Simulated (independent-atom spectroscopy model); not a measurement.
## Ti₄O₅: microprobe k-ratios

Material: Ti₄O₅, density 4.97 g/cm³ (from a DFT-relaxed cell). Simulated microprobe data: single-scattering Monte Carlo (8000 tracks, Dirac elastic cross sections, Joy-Luo stopping), k-ratios against notional pure-element standards, absorption on the way out, no fluorescence or Coster-Kronig feeding. H to Be give no line. Absorption of lines under 1 keV comes from tables that are poor there, so their k-ratios are uncertain by tens of per cent; lines near an edge of the matrix are ill-defined too.

Beam 10 keV at normal incidence, take-off angle 52.5°.

```tsv
line	mass share (%)	k-ratio	k / mass fraction	escaping fraction	mean depth (nm)
Ti Kα	70.5	0.649	0.92	0.99	130
O Kα	29.5	0.108	0.37	0.27	190
```

Run: 0.56 s of CPU time on 1 thread of Intel(R) Xeon(R) Processor @ 2.60GHz (shared host), peak memory 0.87 GiB. The time includes the standards where they had not yet been cached.
